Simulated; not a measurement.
A starting guess for ZrMo2:

```yaml
crystal:
  lattice:
    - [0.00000, 3.77400, 3.77400]
    - [3.77400, 0.00000, 3.77400]
    - [3.77400, 3.77400, 0.00000]
  atoms:
    - { symbol: Mo, position: [0.12500, 0.12500, 0.12500] }
    - { symbol: Mo, position: [0.62500, 0.12500, 0.12500] }
    - { symbol: Mo, position: [0.12500, 0.12500, 0.62500] }
    - { symbol: Mo, position: [0.12500, 0.62500, 0.12500] }
    - { symbol: Zr, position: [0.50000, 0.50000, 0.50000] }
    - { symbol: Zr, position: [0.75000, 0.75000, 0.75000] }
```

Problem. What pressure does plane-wave PAW PBEsol find here?

Solution. -1.4 GPa.

Problem. Cell and atoms are relaxed under the start's symmetry. What changes?

Solution. The volume shrinks by 0.7 % and the energy changes by -1 meV/atom; space group Fd-3m. Structure at the end of this first relaxation, on a coarse k-mesh:
```yaml
crystal:
  lattice:
    - [0.00000, 3.76528, 3.76528]
    - [3.76528, 0.00000, 3.76528]
    - [3.76528, 3.76528, 0.00000]
  atoms:
    - { symbol: Mo, position: [0.12500, 0.12500, 0.12500] }
    - { symbol: Mo, position: [0.62500, 0.12500, 0.12500] }
    - { symbol: Mo, position: [0.12500, 0.12500, 0.62500] }
    - { symbol: Mo, position: [0.12500, 0.62500, 0.12500] }
    - { symbol: Zr, position: [0.50000, 0.50000, 0.50000] }
    - { symbol: Zr, position: [0.75000, 0.75000, 0.75000] }
```

The workflow started from an entry of the Crystallography Open Database (COD). Whether it is the stable phase at ambient conditions was not checked. The cell was relaxed with PBEsol under the symmetry of its start; whether a distortion lowers the energy is not shown. No spin polarisation was allowed.

Potentials: the later of the program's two PAW sets.
